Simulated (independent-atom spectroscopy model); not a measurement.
Line intensities are computed for a thin foil, without absorption or detector efficiency. Only a fixed set of main lines is modelled (Kα, Kβ; from Sc Lℓ, Lη, Lα, Lβ1-4,6,15, Lγ1-3; from Gd Mα and Mβ, which are rough), and Siegbahn partners within 80 eV are merged at their weighted mean. Lines under 0.5 % are left out. Conditions: 100 keV beam, spectrum up to 20 keV.

Q: Every element of the compound shows at least one peak. Which elements are present, and in what ratio?

```csv
energy (keV),relative intensity
0.525,100.0
0.678,4.7
0.693,1.2
0.776,53.3
0.791,15.2
0.866,2.9
3.954,2.1
4.331,0.66
4.465,54.1
4.827,23.9
4.897,9.4
5.157,8.5
5.531,3.9
5.804,2.2
6.925,56.5
7.649,7.6
```

In this model the signal per atom, relative to the largest, is 0.590 for the peak at 0.525, 1.00 for the peak at 6.925, 0.957 for the peak at 4.465.

A: BaCoO₃. Assignments: 0.525 O Kα1,2, 0.678 Co Lℓ, 0.693 Co Lη, 0.776 Co Lα1,2, 0.791 Co Lβ1, 0.866 Co Lβ3,4, 3.954 Ba Lℓ, 4.331 Ba Lη, 4.465 Ba Lα1,2, 4.827 Ba Lβ1, 4.897 Ba Lβ3,4, 5.157 Ba Lβ2,15, 5.531 Ba Lγ1, 5.804 Ba Lγ2,3, 6.925 Co Kα1,2, 7.649 Co Kβ1,3. Intensity over signal per atom gives O 100.0/0.590 ≈ 170, Co 56.5/1.00 ≈ 56, Ba 54.1/0.957 ≈ 56, in the ratio 3 : 1 : 1.
